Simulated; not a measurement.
## Computed energy against volume: MgO (rock salt)

MgO (rock salt), conventional cell a = b = c = 4.2141 Å, α = β = γ = 90.00°. The calculation uses the primitive cell of 2 atoms, to which meshes and values per cell refer.

The volume is varied about the relaxed value V₀ at fixed cell shape. Symmetry pins the atoms to their sites.

Calculation: PBEsol (plane waves to 420 eV, PAW, scalar-relativistic). k mesh 13×13×13 (Γ-centred), Fermi-Dirac smearing 0.05 eV. The energy includes the smearing's −TS. Compression counts positive. MgO was relaxed with its symmetry unable to fall. The relaxation of MgO began in P3_121 and ended in this group. ΔE is measured from the relaxed starting cell.

| V (Å³/atom) | ΔE (eV/atom) | P (GPa) |
|---|---|---|
| 7.858 | 0.1584 | 39.4 |
| 8.107 | 0.1044 | 30.3 |
| 8.357 | 0.0635 | 22.4 |
| 8.606 | 0.0340 | 15.6 |
| 8.856 | 0.0144 | 9.7 |
| 9.105 | 0.0035 | 4.5 |
| 9.355 | 0.0000 | 0.0 |
| 9.604 | 0.0032 | -3.9 |
| 9.854 | 0.0120 | -7.3 |
| 10.103 | 0.0257 | -10.3 |
| 10.353 | 0.0440 | -12.9 |
| 10.602 | 0.0659 | -15.2 |
| 10.851 | 0.0912 | -17.2 |

Read from the data:

- Pressure at the smallest volume: 39.4 GPa
- Energy cost of the largest compression: 158.4 meV/atom
- Energy cost of the largest expansion: 91.2 meV/atom
- Bulk modulus B₀ (third-order Birch-Murnaghan fit): 157 GPa
- Pressure derivative B₀′ (fit): 4.1
- Equilibrium volume of the fit: 9.36 Å³/atom
- Pressure for 5 % compression (fit): 9.0 GPa

The 13 points together took around 20 core-seconds (rough).

(A scan under strain: stresses follow from slopes of the energy per volume, elastic moduli from its curvatures.)
